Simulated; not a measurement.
# Ba2SnSe4 — coordination and 135Ba quadrupole coupling

Cell: a computed structure from the Materials Project (it need not be an observed phase).

```xyz
28
Lattice="8.6473 0.0000 0.0000 0.0000 9.4076 0.0000 -5.1426 0.0000 11.4792" Properties=species:S:1:pos:R:3 pbc="T T T"
Ba    7.0288    8.3230    1.7969
Ba   -0.9528    3.6192    3.9427
Ba   -3.5241    1.0846    9.6823
Ba    4.4575    5.7884    7.5364
Ba    2.8703    7.9786    3.9078
Ba    3.2057    3.2748    1.8318
Ba    0.6344    1.4290    7.5714
Ba    0.2990    6.1328    9.6474
Sn   -0.9168    7.6532    5.8147
Sn    1.8502    2.9494   11.4040
Sn    4.4215    1.7544    5.6644
Sn    1.6545    6.4582    0.0752
Se   -1.5903    8.2967    8.1704
Se    2.5237    3.5929    9.0484
Se    5.0950    1.1109    3.3088
Se    0.9810    5.8147    2.4308
Se    0.0404    0.1887    4.4836
Se    6.0356    4.8925    1.2560
Se    3.4643    9.2190    6.9956
Se   -2.5309    4.5151   10.2232
Se    5.8518    6.5014    4.5225
Se    0.2243    1.7976    1.2171
Se   -2.3470    2.9063    6.9566
Se    3.2804    7.6101   10.2621
Se    0.8684    5.9287    6.2173
Se    0.0650    1.2249   11.0014
Se    2.6363    3.4789    5.2618
Se    3.4397    8.1827    0.4778
```

Atoms are numbered from 1 in the order listed; like atoms form one site, named after its first atom.

Computed with an electronic-structure code: DFT, r2SCAN, plane waves and PAW, scalar-relativistic, 500 eV cutoff, Γ-centred 4×3×3 k-points, Fermi–Dirac smearing 0.02 eV.

Q(135Ba) = 153.0 mb.

Question: Rank these Ba sites by |C_Q|, smallest first.
A. Ba1: 9 Se at 3.29–3.83 Å
B. Ba5: 7 Se at 3.23–3.68 Å

Answer: A (21.5 MHz, η = 0.69), B (29.7 MHz, η = 0.69).

Like point charges on the first shell alone (each adding as 1/d³) would give the same order.

Without spin–orbit coupling (the program notes it for Ba) the gradients can shift by some per cent, and by up to a factor of two, as the program warns.

The run behind this (28 atoms in its input) took 12 min of wall time on 2 threads of Intel Xeon at 2.5 GHz (Skylake/Cascade Lake), with a peak memory of 4.7 GiB. Launch command: `dft run input.yaml --threads 2 --pin off --max-ram 5120MiB --backend cpu --events-out ev --progress --plain --runs-dir out`. The host was shared with other jobs. The program was a development build.
